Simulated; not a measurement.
Input:

Input:
```yaml
crystal:
  lattice:
    - [2.7494040504, 0.0, 0.0]
    - [-1.3747020252, 2.3810537529, 0.0]
    - [0.0, 0.0, 4.4474833412]
  atoms:
    - { symbol: Re, position: [0.3333333333, 0.6666666667, 0.75] }
    - { symbol: Re, position: [0.6666666667, 0.3333333333, 0.25] }
kpoints:
  mp_grid: { grid: [17, 17, 9] }
basis: { xc_grid: 2 }
hamiltonian:
  xc: pbesol
  pseudopotentials: { kind: paw }
scf:
  occupations: { method: gaussian, width: 0.1 }
relax:
  f_tol: 0.002
  max_steps: 60
  cell: { stress_tol: 0.015 }
output: { eigenvalues: true }
```

Output (shortened):

```
Pseudopotential: Re, paw, valence charge 15
Functional definition: PBEsol
Crystal: 2 atoms, lattice volume = 29.115 Å³
Basis set: ecut = 420 eV, 573 PW (Γ), exchange–correlation on 40×40×60 points (8 copies of the dense FFT grid, shifted against one another)
Bands: 19, of which v1, the nominal top of the filled ones, is band 15 counted from 1 (14 counted from 0)
Symmetry: 24 space group operations
Space group: P63/mmc (ITA 194), of the structure as read, at distance tolerance 3.1e-5 Å
k-points: 165 of 2601
SCF iter   1: F=—  HF=-21474.499334 eV  |F-HF|=—  |Δ(HF+E_count)|=         —  Δρ=8.13e-3  dr2=5.95e-3  ethr=1.77e-3  ⟨swp⟩=5.2  Hψ=14027  notcnv=0
preconditioner: auto → none
SCF iter   2: F=—  HF=-21474.500601 eV  |F-HF|=—  |Δ(HF+E_count)|=   1.27e-3  Δρ=4.79e-3  dr2=2.21e-3  ethr=1.98e-5  ⟨swp⟩=1.4  Hψ=4718  notcnv=0
SCF iter   3: F=—  HF=-21474.501069 eV  |F-HF|=—  |Δ(HF+E_count)|=   4.68e-4  Δρ=2.88e-4  dr2=1.16e-5  ethr=7.36e-6  ⟨swp⟩=1.5  Hψ=3509  notcnv=0
SCF iter   4: F=—  HF=-21474.501023 eV  |F-HF|=—  |Δ(HF+E_count)|=   4.62e-5  Δρ=8.95e-5  dr2=7.31e-7  ethr=3.86e-8  ⟨swp⟩=2.0  Hψ=5450  notcnv=0
iter 5 did not close the SCF: its close was put off for the readings that it lacked (scf_convergence_deferred on its scf_iter line)
SCF iter   5: F=-21474.501023 eV  HF=-21474.501023 eV  |F-HF|=7.95e-9  |Δ(HF+E_count)|=   1.44e-7  Δρ=2.51e-5  dr2=5.84e-8  ethr=2.44e-9  ⟨swp⟩=2.0  Hψ=4209  notcnv=0
SCF iter   6: F=-21474.501023 eV  HF=-21474.501023 eV  |F-HF|=7.31e-10  |Δ(HF+E_count)|=   3.70e-9  Δρ=4.70e-6  dr2=1.96e-9  ethr=1.95e-10  ⟨swp⟩=2.3  Hψ=11271  notcnv=0
SCF 1 converged in 6 iterations: F = -21474.501023 eV  dr2 = 1.96e-9
relax step   1: F+E_penalty+E_count = -21474.50102302 eV  Δ(F+E_penalty+E_count) = +0.000e0 eV  max|allowed force component| = 3.238e-17 eV/Å  Δτ_max = 0.0000 Å  P = -0.071 GPa  Ω = 29.115 Å³  (6 SCF iters, dr2 threshold 1.00e-7 eV, accepted)
Crystal: 2 atoms, lattice volume = 29.101 Å³
iter 1 solved again at ethr=2.84e-7 eV; its pass at ethr=3.10e-3 eV (dr2=8.52e-5 eV) is discarded
SCF iter   1: F=—  HF=-21474.501034 eV  |F-HF|=—  |Δ(HF+E_count)|=         —  Δρ=8.18e-4  dr2=1.45e-4  ethr=2.84e-7  ⟨swp⟩=2.8  Hψ=16415  notcnv=0
preconditioner: auto → none
SCF iter   2: F=—  HF=-21474.500937 eV  |F-HF|=—  |Δ(HF+E_count)|=   9.69e-5  Δρ=2.39e-4  dr2=7.17e-6  ethr=2.84e-7  ⟨swp⟩=2.3  Hψ=4739  notcnv=0
SCF iter   3: F=—  HF=-21474.500935 eV  |F-HF|=—  |Δ(HF+E_count)|=   2.17e-6  Δρ=6.35e-5  dr2=3.19e-7  ethr=2.27e-8  ⟨swp⟩=2.4  Hψ=4094  notcnv=0
iter 4 did not close the SCF: its close was put off for the readings that it lacked (scf_convergence_deferred on its scf_iter line)
SCF iter   4: F=-21474.500935 eV  HF=-21474.500935 eV  |F-HF|=2.23e-9  |Δ(HF+E_count)|=   3.50e-8  Δρ=3.82e-6  dr2=3.13e-9  ethr=1.01e-9  ⟨swp⟩=1.3  Hψ=3433  notcnv=0
iter 5 did not close the SCF: its close was put off for the readings that it lacked (scf_convergence_deferred on its scf_iter line)
SCF iter   5: F=-21474.500935 eV  HF=-21474.500935 eV  |F-HF|=2.91e-11  |Δ(HF+E_count)|=   1.32e-9  Δρ=7.16e-7  dr2=6.65e-11  ethr=9.91e-12  ⟨swp⟩=2.0  Hψ=5386  notcnv=0
SCF iter   6: F=-21474.500935 eV  HF=-21474.500935 eV  |F-HF|=3.64e-12  |Δ(HF+E_count)|=  1.82e-11  Δρ=1.68e-7  dr2=1.93e-12  ethr=1.00e-12  ⟨swp⟩=1.0  Hψ=6930  notcnv=0
SCF 2 converged in 6 iterations: F = -21474.500935 eV  dr2 = 1.93e-12
relax step   2: F+E_penalty+E_count = -21474.50093507 eV  Δ(F+E_penalty+E_count) = +8.795e-5 eV  max|allowed force component| = 5.551e-17 eV/Å  Δτ_max = 0.0000 Å  P = +0.125 GPa  Ω = 29.101 Å³  energy of the carried Pulay correction = +1.455e-5 eV  (6 SCF …
Crystal: 2 atoms, lattice volume = 29.110 Å³
iter 1 solved again at ethr=9.82e-8 eV; its pass at ethr=3.10e-3 eV (dr2=2.94e-5 eV) is discarded
SCF iter   1: F=—  HF=-21474.501197 eV  |F-HF|=—  |Δ(HF+E_count)|=         —  Δρ=4.73e-4  dr2=4.88e-5  ethr=9.82e-8  ⟨swp⟩=2.8  Hψ=16050  notcnv=0
preconditioner: auto → none
SCF iter   2: F=—  HF=-21474.501138 eV  |F-HF|=—  |Δ(HF+E_count)|=   5.98e-5  Δρ=1.39e-4  dr2=2.42e-6  ethr=9.82e-8  ⟨swp⟩=2.2  Hψ=4617  notcnv=0
SCF iter   3: F=—  HF=-21474.501136 eV  |F-HF|=—  |Δ(HF+E_count)|=   1.88e-6  Δρ=3.71e-5  dr2=1.09e-7  ethr=8.07e-9  ⟨swp⟩=2.3  Hψ=3979  notcnv=0
SCF iter   4: F=—  HF=-21474.501136 eV  |F-HF|=—  |Δ(HF+E_count)|=   1.31e-8  Δρ=2.51e-6  dr2=1.33e-9  ethr=3.63e-10  ⟨swp⟩=1.4  Hψ=3506  notcnv=0
SCF iter   5: F=—  HF=-21474.501136 eV  |F-HF|=—  |Δ(HF+E_count)|=  6.00e-10  Δρ=4.56e-7  dr2=2.82e-11  ethr=4.45e-12  ⟨swp⟩=2.1  Hψ=5379  notcnv=0
SCF iter   6: F=-21474.501136 eV  HF=-21474.501136 eV  |F-HF|=1.09e-11  |Δ(HF+E_count)|=    0.00e0  Δρ=1.08e-7  dr2=7.41e-13  ethr=1.00e-12  ⟨swp⟩=5.0  Hψ=12472  notcnv=0
SCF 3 converged in 6 iterations: F = -21474.501136 eV  dr2 = 7.41e-13
relax step   3: F+E_penalty+E_count = -21474.50113568 eV  Δ(F+E_penalty+E_count) = -1.127e-4 eV  max|allowed force component| = 3.238e-17 eV/Å  Δτ_max = 0.0000 Å  P = -0.007 GPa  Ω = 29.110 Å³  energy of the carried Pulay correction = +4.959e-6 eV  (6 SCF iters, accepted)
Crystal: 2 atoms, lattice volume = 29.110 Å³
iter 1 solved again at ethr=2.05e-8 eV; its pass at ethr=3.10e-3 eV (dr2=6.16e-6 eV) is discarded
SCF iter   1: F=—  HF=-21474.501169 eV  |F-HF|=—  |Δ(HF+E_count)|=         —  Δρ=5.28e-6  dr2=9.54e-10  ethr=2.05e-8  ⟨swp⟩=3.7  Hψ=22681  notcnv=0
preconditioner: auto → none
SCF iter   2: F=—  HF=-21474.501126 eV  |F-HF|=—  |Δ(HF+E_count)|=   4.25e-5  Δρ=2.64e-6  dr2=2.22e-10  ethr=3.18e-12  ⟨swp⟩=2.7  Hψ=6191  notcnv=0
SCF iter   3: F=—  HF=-21474.501126 eV  |F-HF|=—  |Δ(HF+E_count)|=  1.38e-10  Δρ=4.18e-7  dr2=9.67e-12  ethr=1.00e-12  ⟨swp⟩=2.0  Hψ=4271  notcnv=0
iter 4 did not close the SCF: its close was put off for the readings that it lacked (scf_convergence_deferred on its scf_iter line)
SCF iter   4: F=-21474.501126 eV  HF=-21474.501126 eV  |F-HF|=3.64e-12  |Δ(HF+E_count)|=    0.00e0  Δρ=7.11e-8  dr2=3.64e-13  ethr=1.00e-12  ⟨swp⟩=1.0  Hψ=3135  notcnv=0
iter 5 did not close the SCF: its close was put off for the readings that it lacked (scf_convergence_deferred on its scf_iter line)
SCF iter   5: F=-21474.501126 eV  HF=-21474.501126 eV  |F-HF|=0.00e0  |Δ(HF+E_count)|=  3.64e-12  Δρ=2.11e-8  dr2=3.44e-14  ethr=1.00e-12  ⟨swp⟩=1.0  Hψ=3135  notcnv=0
iter 6 did not close the SCF: its close was put off for the readings that it lacked (scf_convergence_deferred on its scf_iter line)
SCF iter   6: F=-21474.501126 eV  HF=-21474.501126 eV  |F-HF|=0.00e0  |Δ(HF+E_count)|=  3.64e-12  Δρ=2.95e-9  dr2=2.33e-15  ethr=1.00e-12  ⟨swp⟩=1.0  Hψ=3135  notcnv=0
iter 7 did not close the SCF: its close was put off for the readings that it lacked (scf_convergence_deferred on its scf_iter line)
SCF iter   7: F=-21474.501126 eV  HF=-21474.501126 eV  |F-HF|=7.28e-12  |Δ(HF+E_count)|=  3.64e-12  Δρ=2.54e-10  dr2=8.21e-18  ethr=1.00e-12  ⟨swp⟩=1.0  Hψ=3135  notcnv=0
SCF iter   8: F=-21474.501126 eV  HF=-21474.501126 eV  |F-HF|=7.28e-12  |Δ(HF+E_count)|=  3.64e-12  Δρ=1.72e-10  dr2=7.92e-18  ethr=1.00e-12  ⟨swp⟩=1.7  Hψ=7207  notcnv=0
SCF 4 converged in 8 iterations: F = -21474.501126 eV  dr2 = 7.92e-18
relax step   4: F+E_penalty+E_count = -21474.50112611 eV  Δ(F+E_penalty+E_count) = +9.568e-6 eV  max|allowed force component| = 3.469e-17 eV/Å  Δτ_max = 0.0000 Å  P = -0.007 GPa  Ω = 29.110 Å³  stress off target by 1.12e-2 GPa  SCF on the basis re-selected at …
basis re-selected at this cell: Δ(F+E_penalty+E_count) = +9.568e-6 eV, ΔP = +0.000 GPa vs the last step
the relaxation is at rest under the 24 symmetry operations that the run kept from its start: a minimum is not shown …
SCF converged after 8 iterations
Stability not checked: this state was not tested for a lower state beside it, because too few of the mixer's solves of this state at the end of the SCF gave a …
Free energy (F): -21474.501126 eV
Harris-Foulkes:  -21474.501126 eV  (|F-HF|=7.28e-12)
Internal energy: -21474.493953 eV  (E = F + TS)
E sigma→0 (E₀):  -21474.497540 eV
Entropy (-TS):   -0.007173 eV (-3.586 meV/atom)
Fermi energy:    24.106285 eV
--- Per-component energies (eV) ---
  E_band       = -139.278551
  E_kinetic    = 1084.291720
  E_local      = -1501.578106  (includes V_loc(G=0)·N_el)
  E_nonlocal   = 101.504900
  E_hartree    = 538.374354
  E_xc         = -803.248812
  E_vxc        = -609.053719  (∫ρ·V_xc dr)
  E_paw        = -17061.878601  (= ΣΔE_a)
  E_vpaw       = -291.191903  (= ΣTr[D̂ρ^β])
  E_aug_tail   = -0.000150  (compensation charges beyond the density's cutoff)
  E_ewald      = -3832.425781
  E_core_change = 0.466523  (= ΣΔE_core)
  E_smearing   = -0.007173  (= −TS)
  E_closure    = 0.000000  (closes the sum)
  Σ components = -21474.501126   (vs F -21474.501126, Δ=0.00e0)
  [band-id]    e_kinetic+e_local+e_nonlocal+2·e_hartree+e_vxc+e_vpaw+e_augmentation_tail = -139.278550   (vs E_band -139.278551, Δ=1.07e-7)
--- Forces (eV/Å), atoms counted from 1 ---
  atom   1  Re     0.00000000     0.00000000     0.00000000
  atom   2  Re     0.00000000     0.00000000     0.00000000
  max |Σ_I F_I| component: 1.85e-17 eV/Å
--- Stress (GPa, compression-positive) ---
       -0.011240       0.000000       0.000000
        0.000000      -0.011240       0.000000
        0.000000       0.000000       0.002298
  P = ⅓ Tr σ = -0.0067 GPa (-0.067 kbar)
--- Band table (eV; the first three rows and the last of 165) ---
  k-point 0: bands = ["-55.6333", "-55.5033", "-18.1765", "-17.0763", "-17.0763", "-16.8937", "-16.8937", "-16.8710", "14.1656", "17.4000", "22.5026", "22.5026", "22.5101", "23.3584", "23.3584", "24.3030", "24.3030", "24.7569", "27.5402"]
  k-point 1: bands = ["-55.6295", "-55.5073", "-18.1397", "-17.0709", "-17.0709", "-16.9133", "-16.8993", "-16.8993", "14.3167", "17.4104", "22.4197", "22.4279", "22.4279", "23.2628", "23.2628", "24.3311", "24.5165", "24.5165", "27.5597"]
  k-point 2: bands = ["-55.6183", "-55.5186", "-18.0330", "-17.0552", "-17.0552", "-17.0338", "-16.9152", "-16.9152", "14.7521", "17.4057", "22.1807", "22.3022", "22.3022", "23.0221", "23.0221", "23.3681", "25.0435", "25.0435", "27.5523"]
  k-point 164: bands = ["-55.4814", "-55.4798", "-17.9230", "-17.9130", "-17.6575", "-17.5911", "-17.1203", "-17.1082", "19.3218", "19.4660", "20.2869", "20.5124", "21.9090", "21.9612", "24.0446", "24.4435", "27.5097", "27.6415", "33.0670"]
--- Relaxed structure (3 steps of the walk, 2 accepted, 1 SCFs on fresh bases) ---
  F+E_penalty+E_count = -21474.50112611 eV   max|allowed force component| = 3.469e-17 eV/Å   (the final SCF, on the basis selected at the relaxed cell)
  cell:  # Å, volume = 29.1105 Å³
    - [2.7509853845650802, 0.0, 0.0]
    - [-1.3754926922825401, 2.3824232284730624, 0.0]
    - [0.0, 0.0, 4.441623301977677]
  atoms:
    - { symbol: Re, position: [0.3333333333333333, 0.6666666666666666, 0.75] }
    - { symbol: Re, position: [0.6666666666666666, 0.3333333333333333, 0.24999999999999997] }
```

Cost: very roughly 40 core-seconds on shared cores.

Space group P6_3/mmc (hcp (Mg type)). The cell was relaxed with PBEsol under the symmetry of its start. No spin polarisation was allowed. Spin–orbit coupling is left out wherever it is not named.

Potentials: the later of the program's two PAW sets.

The program is a plane-wave DFT code.
